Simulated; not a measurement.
Input file for the program:

Input:
```yaml
crystal:
  lattice:
    - [3.7974042601, -2.3127565874, 0.0]
    - [3.7974042601, 2.3127565874, 0.0]
    - [0.0, 0.0, 4.4611380592]
  atoms:
    - { symbol: Ga, position: [0.9916251154, 0.333368642, 0.25] }
    - { symbol: Ga, position: [0.0083748846, 0.666631358, 0.75] }
    - { symbol: Ga, position: [0.333368642, 0.9916251154, 0.75] }
    - { symbol: Ga, position: [0.666631358, 0.0083748846, 0.25] }
kpoints:
  mp_grid: { grid: [10, 10, 9] }
hamiltonian:
  xc: r2scan
  dispersion: d4
  pseudopotentials: { kind: paw }
scf:
  occupations: { method: gaussian, width: 0.1 }
relax:
  f_tol: 0.01
  max_steps: 60
  cell: { stress_tol: 0.015 }
output: { eigenvalues: true }
```

Output (shortened):

```
Pseudopotential: Ga, paw, valence charge 13
Functional definition: r2SCAN
Crystal: 4 atoms, lattice volume = 78.360 Å³
Basis set: ecut = 500 eV, 2017 PW (Γ), exchange–correlation on 144×144×144 points (64 copies of the dense FFT grid, shifted against one another)
Bands: 32, of which v1, the nominal top of the filled ones, is band 26 counted from 1 (25 counted from 0)
Symmetry: 8 space group operations
Space group: Cmcm (ITA 63), of the structure as read, at distance tolerance 4.3e-5 Å
k-points: 155 of 900
SCF 1 converged in 8 iterations: F = -15161.625620 eV  dr2 = 1.86e-8
relax step   1: F+E_penalty+E_count = -15161.62561969 eV  Δ(F+E_penalty+E_count) = +0.000e0 eV  max|allowed force component| = 2.175e-2 eV/Å  Δτ_max = 0.0000 Å  P = +0.115 GPa  Ω = 78.360 Å³  (8 SCF iters, dr2 threshold 1.00e-7 eV, accepted)
Crystal: 4 atoms, lattice volume = 78.468 Å³
Basis set: ecut = 500 eV, 2009 PW (Γ), exchange–correlation on 144×144×144 points (64 copies of the dense FFT grid, shifted against one another)
SCF 2 converged in 5 iterations: F = -15161.628154 eV  dr2 = 3.02e-7
relax step   2: F+E_penalty+E_count = -15161.62815420 eV  Δ(F+E_penalty+E_count) = -2.535e-3 eV  max|allowed force component| = 8.432e-3 eV/Å  Δτ_max = 0.0025 Å  P = +0.001 GPa  Ω = 78.468 Å³  energy of the carried Pulay correction = -4.447e-5 eV  (5 SCF …
Crystal: 4 atoms, lattice volume = 78.443 Å³
Basis set: ecut = 500 eV, 2005 PW (Γ), exchange–correlation on 144×144×144 points (64 copies of the dense FFT grid, shifted against one another)
SCF 3 converged in 6 iterations: F = -15161.628854 eV  dr2 = 9.39e-8
relax step   3: F+E_penalty+E_count = -15161.62885362 eV  Δ(F+E_penalty+E_count) = -6.994e-4 eV  max|allowed force component| = 5.536e-3 eV/Å  Δτ_max = 0.0030 Å  P = +0.067 GPa  Ω = 78.443 Å³  energy of the carried Pulay correction = -3.427e-5 eV  (6 SCF …
Crystal: 4 atoms, lattice volume = 78.637 Å³
SCF 4 converged in 6 iterations: F = -15161.628813 eV  dr2 = 7.30e-9
relax step   4: F+E_penalty+E_count = -15161.62881279 eV  Δ(F+E_penalty+E_count) = +4.083e-5 eV  max|allowed force component| = 9.928e-3 eV/Å  Δτ_max = 0.0034 Å  P = -0.058 GPa  Ω = 78.637 Å³  energy of the carried Pulay correction = -1.131e-4 eV  (6 SCF …
Crystal: 4 atoms, lattice volume = 78.560 Å³
SCF 5 converged in 5 iterations: F = -15161.628871 eV  dr2 = 7.37e-9
relax step   5: F+E_penalty+E_count = -15161.62887064 eV  Δ(F+E_penalty+E_count) = -5.785e-5 eV  max|allowed force component| = 7.017e-5 eV/Å  Δτ_max = 0.0005 Å  P = -0.002 GPa  Ω = 78.560 Å³  energy of the carried Pulay correction = -8.192e-5 eV  (5 SCF …
Crystal: 4 atoms, lattice volume = 78.560 Å³
SCF 6 converged in 7 iterations: F = -15161.628956 eV  dr2 = 2.86e-12
relax step   6: F+E_penalty+E_count = -15161.62895643 eV  Δ(F+E_penalty+E_count) = -8.579e-5 eV  max|allowed force component| = 7.911e-5 eV/Å  Δτ_max = 0.0000 Å  P = -0.001 GPa  Ω = 78.560 Å³  stress off target by 4.16e-3 GPa  SCF on the basis re-selected at …
SCF converged after 7 iterations
Free energy (F): -15161.628956 eV
Harris-Foulkes:  -15161.628956 eV  (|F-HF|=1.82e-12)
Internal energy: -15161.626163 eV  (E = F + TS)
E sigma→0 (E₀):  -15161.627560 eV
Entropy (-TS):   -0.002793 eV (-0.698 meV/atom)
Fermi energy:    8.865867 eV
--- Per-component energies (eV) ---
  E_band       = -212.377751
  E_kinetic    = 460.359540
  E_local      = -7748.184123  (includes V_loc(G=0)·N_el)
  E_nonlocal   = 1698.503792
  E_hartree    = 3642.380694
  E_xc         = -250.847999
  E_vxc        = -240.573575  (∫ρ·V_xc dr)
  E_paw        = -8004.313661  (= ΣΔE_a)
  E_vpaw       = -1680.422853  (= ΣTr[D̂ρ^β])
  E_aug_tail   = -0.000155  (compensation charges beyond the density's cutoff)
  E_vtau       = 13.178391  (kinetic-family band-sum trace: ∫τ·v_τ [+ j·A + Jᵃ·Aᵃ] dr)
  E_ewald      = -4956.298306
  E_disp       = -0.613665  (pairwise vdW)
  E_core_change = -2.612279  (= ΣΔE_core)
  E_smearing   = -0.002793  (= −TS)
  E_closure    = 0.000000  (closes the sum)
  Σ components = -15161.628956   (vs F -15161.628956, Δ=0.00e0)
--- Forces (eV/Å), atoms counted from 1 ---
  atom   1  Ga    -0.00007911    -0.00001856     0.00000000
  atom   2  Ga     0.00007911     0.00001856     0.00000000
  atom   3  Ga    -0.00007911     0.00001856     0.00000000
  atom   4  Ga     0.00007911    -0.00001856     0.00000000
  max |Σ_I F_I| component: 0.00e0 eV/Å
--- Stress (GPa, compression-positive) ---
        0.000622       0.000000       0.000000
        0.000000      -0.004157       0.000000
        0.000000       0.000000       0.000507
  P = ⅓ Tr σ = -0.0010 GPa (-0.010 kbar)
--- Band table (eV; the first three rows and the last of 155) ---
  k-point 0: bands = ["-6.8068", "-6.7826", "-6.7632", "-6.7203", "-6.6402", "-6.6250", "-6.6138", "-6.6099", "-6.5493", "-6.5404", "-6.4940", "-6.4935", "-6.4757", "-6.4548", "-6.4359", "-6.3321", "-6.3292", "-6.3161", "-6.2905", "-6.2297", "-2.8134", …
  k-point 1: bands = ["-6.8084", "-6.7840", "-6.7464", "-6.7241", "-6.6443", "-6.6209", "-6.6186", "-6.6092", "-6.5690", "-6.5309", "-6.5037", "-6.4732", "-6.4686", "-6.4526", "-6.4382", "-6.3382", "-6.3359", "-6.3064", "-6.3018", "-6.2260", "-2.7166", …
  k-point 2: bands = ["-6.8052", "-6.7843", "-6.7345", "-6.7070", "-6.6502", "-6.6500", "-6.6093", "-6.6052", "-6.5840", "-6.5181", "-6.5088", "-6.4627", "-6.4476", "-6.4446", "-6.4442", "-6.3523", "-6.3480", "-6.3326", "-6.2865", "-6.2194", "-2.4249", …
  k-point 154: bands = ["-6.8257", "-6.8214", "-6.7611", "-6.7522", "-6.7480", "-6.7330", "-6.6651", "-6.6464", "-6.5471", "-6.5291", "-6.4805", "-6.4646", "-6.4618", "-6.3952", "-6.3454", "-6.3144", "-6.2744", "-6.2686", "-6.2038", "-6.1954", "0.5398", …
--- Relaxed structure (5 steps of the walk, 5 accepted, 1 SCFs on fresh bases) ---
  F+E_penalty+E_count = -15161.62895643 eV   max|allowed force component| = 7.911e-5 eV/Å   (the final SCF, on the basis selected at the relaxed cell)
  cell:  # Å, volume = 78.5602 Å³
    - [3.7961210843140307, -2.292888010643016, 0.0]
    - [3.7961210843140307, 2.292888010643016, 0.0]
    - [0.0, 0.0, 4.512835209706309]
  atoms:
    - { symbol: Ga, position: [0.9926912636854442, 0.33237871623942594, 0.25] }
    - { symbol: Ga, position: [0.007308736314555753, 0.6676212837605741, 0.75] }
    - { symbol: Ga, position: [0.33237871623942594, 0.9926912636854442, 0.75] }
    - { symbol: Ga, position: [0.6676212837605741, 0.007308736314555753, 0.25] }
```

Cost: very roughly 4 core-minutes on shared cores.

The workflow started from a Materials Project entry (that database holds measured and hypothetical structures alike); the Crystallography Open Database files this formula in space group No. 63, but the cells were not matched. It is not the phase usual at ambient conditions (space group No. 64). Symmetry was held in the r²SCAN+D4 relaxation; whether a distortion lowers the energy is not shown. The pairwise dispersion correction was not fitted to metals. Spin–orbit coupling is left out wherever it is not named.

Potentials: the later of the program's two PAW sets.

The program is a plane-wave DFT code.
